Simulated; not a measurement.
Crystals of one structure type (zinc blende), relaxed and computed with r²SCAN (plane waves, PAW); HSE06 gaps on those cells.

```csv
crystal,a (Å),gap (eV),HSE06 gap (eV),G_Hill (GPa),electron conductivity mass (mₑ),ΔH_f (eV/atom)
BN,3.609,4.99,5.79,404,0.37,-1.31
BP,[?],[?],[?],[?],[?],[?]
GaP,5.452,1.85,2.26,57.9,0.30,-0.53
InP,5.907,1.02,1.35,34.3,0.073,-0.38
```

**Question.** Some entries are withheld; supply them.

**Answer.** 
- BP, a (Å): 4.536
- BP, gap (eV): 1.41
- BP, HSE06 gap (eV): 1.96
- BP, G_Hill (GPa): 174
- BP, electron conductivity mass (mₑ): 0.30
- BP, ΔH_f (eV/atom): -0.48

All cells were relaxed under the symmetry of their starts (and spin orders); stability against distortions was not tested throughout. Spin–orbit coupling is left out wherever it is not named.

Potentials: the earlier of the program's two PAW sets.

Formation energies count from the lowest solids of the elements computed at the same level, not from gases.
